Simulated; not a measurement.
Total density of states per atom from plane-wave PAW PBEsol, in 0.25 eV bins, energy from the Fermi level:

```
E (eV) | states/eV/atom
    -7.85 | # 0.02
    -7.60 | ############### 0.37
    -7.35 | ############## 0.34
    -7.10 | ############### 0.37
    -6.85 | #################### 0.49
    -6.60 | ############ 0.29
    -6.35 | ###### 0.16
    -6.10 | ###### 0.14
    -5.85 | ################ 0.39
    -5.60 | ##################### 0.53
    -5.35 | ################ 0.41
    -5.10 | ######## 0.20
    -4.85 | ######## 0.21
    -4.60 | ########## 0.24
    -4.35 | ########## 0.25
    -4.10 | ############## 0.35
    -3.85 | ############## 0.36
    -3.60 | ################## 0.44
    -3.35 | ####################### 0.57
    -3.10 | ###################### 0.55
    -2.85 | ################### 0.47
    -2.60 | ########################## 0.63
    -2.35 | ###################### 0.55
    -2.10 | ########################## 0.65
    -1.85 | ########################## 0.66
    -1.60 | ############################ 0.68
    -1.35 | ############################ 0.71
    -1.10 | ###################### 0.55
    -0.85 | ########### 0.26
    -0.60 | ##### 0.12
    -0.35 | ## 0.05
    -0.10 | # 0.01
     0.15 | # 0.02
     0.40 | ## 0.06
     0.65 | ######## 0.19
     0.90 | ################# 0.42
     1.15 | ################### 0.47
     1.40 | ############## 0.34
     1.65 | #################### 0.48
     1.90 | ####################### 0.58
     2.15 | ########################### 0.68
     2.40 | ##################### 0.53
     2.65 | ####################### 0.57
     2.90 | ############################## 0.74
     3.15 | ###################### 0.54
     3.40 | ####################### 0.58
     3.65 | ################# 0.43
     3.90 | ############## 0.34
     4.15 | ######################## 0.60
     4.40 | ##################### 0.53
     4.65 | ###################### 0.54
```

Pick the material that matches.
A. GaAs, P6_222 (Ga on 3d, As on 3c)
B. BAs, CsCl type
C. TaAl, rock salt
D. TaAs, CsCl type

A, GaAs, P6_222 (Ga on 3d, As on 3c). Within 0.5 eV of the Fermi level: As 4p 44 %, Ga 4p 25 %, Ga 4s 19 %, As 4s 9 %. Projections are on Löwdin-orthogonalised atomic valence shells; empty p or d shells of many metals are not among them.

The start of the workflow was typed in or built on a structure type; neither database checked (COD, Materials Project) lists it. It is not the phase usual at ambient conditions (space group No. 216). The PBEsol relaxation kept the symmetry of its start; whether a distortion lowers the energy is not shown. Spin–orbit coupling is left out wherever it is not named.

Potentials: the earlier of the program's two PAW sets. The files were generated under PBE; for other functionals the program regenerates the frozen cores, and for LDA and PBEsol the local potential too.
